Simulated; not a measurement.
NaAt in the rocksalt structure

The computed numbers are results of r²SCAN, scalar-relativistic (no spin polarisation) in a plane-wave PAW code at 600 eV, 6×6×6 k-mesh, Gaussian smearing of 0.05 eV. The datasets are the program's generated set soft_2.

```
Na At
1.0
     0.00000    3.32871    3.32871
     3.32871    0.00000    3.32871
     3.32871    3.32871    0.00000
Na At
1 1
Cartesian
  3.3287 3.3287 3.3287
  0.0000 0.0000 0.0000
```

The structure was built from a prototype; whether the compound forms in it isn't claimed.

The cell has space group Fm-3m (read at 0.01 Å). In it the stress is 0.01, 0.01, 0.01, 0.00, 0.00, 0.00 GPa and the largest force component 0.000 eV/Å. Each change below starts from this cell, without further relaxation. Stress is in GPa, positive in compression, in the order xx, yy, zz, yz, xz, xy; energies are counted from the cell above.

Task: What happens when atom 2 (At) is moved by 0.20 Å along z?

Result: The energy changes by 18.8 meV per cell, and the force on it along the shift is -0.201 eV/Å (−F/u = 1.01 eV/Å²). Stress: -0.03, -0.03, 0.65, 0.00, 0.00, 0.00.
| atom | Fx (eV/Å) | Fy | Fz |
| --- | --- | --- | --- |
| Na1 | 0.000 | 0.000 | 0.200 |
| At2 | 0.000 | 0.000 | -0.201 |
In a harmonic crystal the energy would rise by −½F·u = ½ × 1.01 × 0.20² eV = 20.1 meV, close to the run's value; the rest is anharmonic or numerical.

Task: A single strain component, atoms carried along, gave the stress -0.55, -0.12, -0.12, 0.00, 0.00, 0.00. Which component, and about how large?

Result: An engineering strain of 2 % in xx; the energy changes by 2.6 meV per cell.

Task: All atoms and the cell are disturbed at random:
```
CELL_PARAMETERS angstrom
0.04029 3.35211 3.26503
3.36296 0.02944 3.27589
3.40826 3.40827 -0.01586
ATOMIC_POSITIONS crystal
Na 0.49430 0.50167 0.50252
At 0.00570 0.99833 0.99748
```
Give the energy change, the stress and the forces.

Result: 4.6 meV per cell; stress -0.27, -0.27, 0.38, 0.06, 0.02, -0.16 GPa. The gap on the mesh goes from 3.20 eV to 3.11 eV.
```tsv
atom	Fx (eV/Å)	Fy	Fz
Na1	-0.019	0.014	0.031
At2	0.020	-0.014	-0.031
```

Kohn–Sham gaps of semilocal functionals lie under measured ones, often by a third or more. Spin–orbit coupling, which matters for such heavy elements, is left out. The cutoff lies a little under the one recommended for one of the datasets.

Timing: 4 timed runs behind this (r2SCAN single point; inputs of 2 atoms) took 4.5 to 17 s of wall time each, on 2 threads (processor not recorded). The program was a development build.
